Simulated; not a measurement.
Data sheet: AgI (DFT)

AgI:
```cif
data_Ag4I4
_chemical_formula_sum 'Ag4 I4'
_space_group_name_H-M_alt 'Fm-3m'
_space_group_IT_number 225
_space_group_name_Hall '-F 4 2 3'
_cell_length_a 5.98547
_cell_length_b 5.98547
_cell_length_c 5.98547
_cell_angle_alpha 90.000
_cell_angle_beta 90.000
_cell_angle_gamma 90.000
loop_
_atom_site_label
_atom_site_type_symbol
_atom_site_symmetry_multiplicity
_atom_site_Wyckoff_symbol
_atom_site_fract_x
_atom_site_fract_y
_atom_site_fract_z
_atom_site_occupancy
Ag1 Ag 4 a 0.00000 0.00000 0.00000 1
I1 I 4 b 0.50000 0.50000 0.50000 1
```
(The calculation used a cell of 2 atoms; values per cell refer to that cell.)

Space group Fm-3m (No. 225), rock salt; conventional cell a = 5.9855 Å, b = 5.9855 Å, c = 5.9855 Å, α = 90.00°, β = 90.00°, γ = 90.00°.

Method: plane-wave PAW PBEsol. Geometry: relaxed at this level of theory. Other levels are named where they apply.

Cell and energy:

```json
{
  "volume_per_atom": "26.80 Å³",
  "density": "7.27 g/cm³",
  "Formation energy from the elements (no fitted shifts)": "-0.14 eV/atom"
}
```

Electronic structure:

```json
{
 "band_gap": "0.38 eV (indirect)",
 "valence_band_maximum": "at L",
 "conduction_band_minimum": "at X (3 equivalent valleys)",
 "smallest_direct_gap_on_the_standard_path": "2.47 eV",
 "electron_effective_mass": "0.21, 0.21, 0.44 mₑ (principal values)",
 "Electron effective mass with spin–orbit coupling": "0.21, 0.21, 0.44 mₑ (principal values)",
 "Hole effective mass with spin–orbit coupling": "0.24, 0.24, 0.92 mₑ (principal values)",
 "HSE06 gap on the PBEsol cell": "1.60 eV",
 "Gap with spin–orbit coupling": "0.14 eV"
}
```

Mechanics:

```json
{
 "Bulk modulus (Birch–Murnaghan fit)": "46.9 GPa",
 "Pressure derivative B′": "5.4",
 "Elastic constants (relaxed ions, GPa)": "C11 = 74.0, C12 = 33.5, C44 = 10.9",
 "mechanical_stability": "stable (all eigenvalues of C positive)",
 "hill_bulk_and_shear_moduli": "47.0 and 14.0 GPa",
 "Young's modulus": "38.2 GPa",
 "Poisson's ratio": "0.36",
 "debye_temperature_from_the_elastic_constants": "155 K"
}
```

Dielectric response:

```json
{
 "Electronic dielectric constant ε∞ (DFPT)": "8.28",
 "Static dielectric constant ε0 (ions relaxed, cell fixed)": "17.9",
 "Born charges (a third of the trace)": "Ag +1.65, I -1.65 e"
}
```

Phonons:

```json
{
  "Highest zone-centre frequency (without LO–TO term)": "67 cm^-1",
  "zone_centre_stability": "no imaginary mode at Γ",
  "dynamical_stability_on_the_path": "unstable, down to 19i cm⁻¹"
}
```

This is a known high-pressure phase of the composition, computed here at zero pressure and temperature. Symmetry was held in the PBEsol relaxation. No spin polarisation was allowed. The references are the lowest solids computed at this level, not always the standard phases. Scalar-relativistic: spin–orbit coupling is off unless named, which matters more the heavier the elements.

Potentials: the earlier of the program's two PAW sets. The files were generated under PBE; for other functionals the program regenerates the frozen cores, and for LDA and PBEsol the local potential too.
